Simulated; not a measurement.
## Mg2C2F5: computed properties

The calculation used an electronic-structure code, DFT PBE, scalar-relativistic, plane waves, PAW.

Cutoff 420 eV; k points 10×10×6 on the computed 9-atom cell (Γ-centred); Gaussian smearing, width 0.10 eV; no spin polarisation.

The structure is relaxed at this level of theory with its symmetry kept, and needn't be the ground state of this composition.

```
Mg C F
1.0
     3.51045    0.00000    0.00000
     0.00000    3.51045    0.00000
     0.00000    0.00000    7.28233
Mg C F
2 2 5
Direct
  0.00000 0.00000 0.00000
  0.00000 0.00000 0.50000
  0.50000 0.50000 0.91428
  0.50000 0.50000 0.08572
  0.00000 0.50000 0.75653
  0.00000 0.50000 0.24347
  0.50000 0.50000 0.50000
  0.50000 0.00000 0.75653
  0.50000 0.00000 0.24347
```

Question: Formation energy from the elements' standard states (uncorrected)?

Answer: -0.817 eV/atom.

Question: Kohn–Sham band gap?

Answer: none (metal).

Question: Density of states at the Fermi level?

Answer: 2.1 states/eV per cell.

Question: Orbital (Löwdin) character within 0.5 eV of the Fermi level?

Answer: F 2p 53 %, C 2s 27 %, C 2p 18 %.

The cell was found from a structure generator's guess, not taken from experiment. Löwdin shares on free-atom orbitals overweight diffuse shells.

Wall time of the runs with 9 atoms in the input, where recorded: PBE cell relaxation, 19 s; PBE single point, 40 s. They ran on one thread of AMD EPYC 9R45 (Zen 5). This isn't a like-for-like benchmark. The hosts were shared with other jobs. The program was a development build.
